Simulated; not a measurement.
A plane-wave DFT run (scalar-relativistic PAW potentials unless the input names others): input and command.

```yaml
crystal:
  lattice:
    - [0.0, 2.7513579, 2.7513579]
    - [2.7513579, 0.0, 2.7513579]
    - [2.7513579, 2.7513579, 0.0]
  atoms:
    - { symbol: Hg, position: [0.0, 0.0, 0.0] }
    - { symbol: F, position: [0.25, 0.25, 0.25] }
    - { symbol: F, position: [0.75, 0.75, 0.75] }
basis:
  ecutwfc: 420
kpoints:
  mp_grid: { grid: [8, 8, 8] }
hamiltonian:
  xc: gga
scf:
  occupations: { method: gaussian, width: 0.02 }
  max_iter: 50
output:
  forces: true
  eigenvalues: true
  stress: true
```

```bash
dft run input.yaml --threads 1 --pin off --max-ram 1331MiB --backend cpu --events-out ev --progress --plain --runs-dir out
```

**Question.** What is wrong with this input?

**Answer.** The program refuses it, because of an unknown functional (hamiltonian.xc: "pbe" → "gga"). With the sound run's settings it is accepted.

Abridged log:
```
Error: YAML parse error: error: line 15 column 7: hamiltonian.xc: unknown variant `gga`, expected one of `lda`, `lda-pw`, `pw92`, `pbe`, `pbesol`, `rpbe`, `revpbe`, `blyp`, `pbe0`, `revpbe0`, `b3lyp`, `b3lyp5`, `hse06`, `wpbeh`, `hiss`, `lc_wpbe`, `cam_b3lyp`, `hf`, `r2scan`, `r2scanh`, `r2scan0`, `r2scan50`
  --> <input>:15:7
   |
13 |   mp_grid: { grid: [8, 8, 8] }
14 | hamiltonian:
15 |   xc: gga
   |       ^ hamiltonian.xc: unknown variant `gga`, expected one of `lda`, `lda-pw`, `pw92`, `pbe`, `pbesol`, `rpbe`, `revpbe`, `blyp`, `pbe0`, `revpbe0`, `b3lyp`, `b3lyp5`, `hse06`, `wpbeh`, `hiss`, `lc_wpbe`, `cam_b3lyp`, `hf`, `r2scan`, `r2scanh`, `r2scan0`, `r2scan50`
16 | scf:
17 |   occupations: { method: gaussian, width: 0.02 }
   |
```